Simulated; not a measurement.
An input:

Input:
```yaml
crystal:
  lattice:
    - [3.6476420935, 0.0, 0.0]
    - [-1.8238210467, 3.1589507169, 0.0]
    - [0.0, 0.0, 5.8302694438]
  atoms:
    - { symbol: Gd, position: [0.3333333333, 0.6666666667, 0.5], spin: 7.48 }
    - { symbol: Gd, position: [0.6666666667, 0.3333333333, 0.0], spin: -7.48 }
kpoints:
  mp_grid: { grid: [13, 13, 7] }
basis: { xc_grid: 2 }
hamiltonian:
  xc: pbe
  pseudopotentials: { paw: { folder: ./paw }, kind: paw }
magnetization: { spin_polarized: true }
scf:
  occupations: { method: gaussian, width: 0.1 }
relax:
  f_tol: 0.01
  max_steps: 60
  cell: { stress_tol: 0.008 }
output: { eigenvalues: true, populations: true }
```

**Question.** How many symmetry operations and irreducible k-points will the run report?

**Answer.** 12 operations, 84 of 1183 k-points.

**Question.** With a cutoff of 420 eV, how many plane waves at Γ?

**Answer.** 1315.

It took very roughly 2.6 core-minutes on shared server cores.

Space group P6_3/mmc (hcp (Mg type)). The cell was relaxed with PBE under the symmetry of its start, as lowered by the spin order. The runs shown start from the moments given; the last run of the workflow is antiferromagnetic, chosen from 5 collinear starts compared on coarse meshes (ties went to the first, and starts can fall back to one state), not a proven ground state. Textbook magnetic order: ferromagnetic. The 4f shell is in the valence, and the state reached may lie above the lowest one. No Hubbard U is applied. Point labels and valley counts follow the cell and symmetry of the run, lower than the named group. Scalar-relativistic: spin–orbit coupling is off unless named, which matters more the heavier the elements.

Potentials: the earlier of the program's two PAW sets.

The program is a plane-wave DFT code.
